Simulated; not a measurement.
An input:

Input:
```yaml
crystal:
  lattice:
    - [4.4346584642, 0.0, 0.0]
    - [0.0, 4.8837446813, 0.0]
    - [0.0, 0.0, 8.7803664011]
  atoms:
    - { symbol: Te, position: [0.3814853168, 0.0323037014, 0.6024718256] }
    - { symbol: Te, position: [0.1185146832, 0.9676962986, 0.1024718256] }
    - { symbol: Te, position: [0.8814853168, 0.4676962986, 0.3975281744] }
    - { symbol: Te, position: [0.6185146832, 0.5323037014, 0.8975281744] }
    - { symbol: O, position: [0.7739574145, 0.1432341056, 0.5398791406] }
    - { symbol: O, position: [0.7260425855, 0.8567658944, 0.0398791406] }
    - { symbol: O, position: [0.2739574145, 0.3567658944, 0.4601208594] }
    - { symbol: O, position: [0.2260425855, 0.6432341056, 0.9601208594] }
    - { symbol: O, position: [0.1707038754, 0.7533397144, 0.2751207278] }
    - { symbol: O, position: [0.3292961246, 0.2466602856, 0.7751207278] }
    - { symbol: O, position: [0.6707038754, 0.7466602856, 0.7248792722] }
    - { symbol: O, position: [0.8292961246, 0.2533397144, 0.2248792722] }
kpoints:
  mp_grid: { grid: [6, 6, 3] }
  band_path:
    path:
      - [[0.0, 0.0, 0.0], [0.5, 0.0, 0.0], [0.5, 0.5, 0.0], [0.0, 0.5, 0.0], [0.0, 0.0, 0.0], [0.0, 0.0, 0.5], [0.5, 0.0, 0.5], [0.5, 0.5, 0.5], [0.0, 0.5, 0.5], [0.0, 0.0, 0.5]]  # Γ-X-S-Y-Γ-Z-U-R-T-Z
      - [[0.5, 0.0, 0.0], [0.5, 0.0, 0.5]]  # X-U
      - [[0.0, 0.5, 0.0], [0.0, 0.5, 0.5]]  # Y-T
      - [[0.5, 0.5, 0.0], [0.5, 0.5, 0.5]]  # S-R
      - [VBM, CBM]
    npoints: 9
hamiltonian:
  xc: r2scan
  pseudopotentials: { paw: { folder: ./paw }, kind: paw }
scf:
  n_extra_bands: 24
  convergence: { dr2_threshold: 0.0000000001 }
  occupations: { method: fixed }
checkpoint: { write: static.run }
output:
  forces: true
  stress: true
  eigenvalues: true
  cutoff_correction: 700 eV
  dos:
    e_range: [-15.0, 12.0]
    de: 0.05
    nscf_kmesh: { grid: [10, 9, 5] }
    projected: { site_lists: { cell: [O, Te] } }
```

Question: How many symmetry operations and irreducible k-points will the run report?

Answer: 4 operations, 32 of 108 k-points.

Question: With a cutoff of 500 eV, how many plane waves at Γ?

Answer: 4773.

It took very roughly 17 core-minutes on shared server cores.

Space group P2_12_12_1. The workflow started from a Materials Project entry (that database holds measured and hypothetical structures alike); the Crystallography Open Database files this formula in space group No. 19, but the cells were not matched. Its standing as an ambient phase is unchecked. The r²SCAN relaxation kept the symmetry of its start; whether a distortion lowers the energy is not shown. Scalar-relativistic: spin–orbit coupling is off unless named, which matters more the heavier the elements.

Potentials: the earlier of the program's two PAW sets. The files were generated under PBE; for other functionals the program regenerates the frozen cores, and for LDA and PBEsol the local potential too.

The program is a plane-wave DFT code.
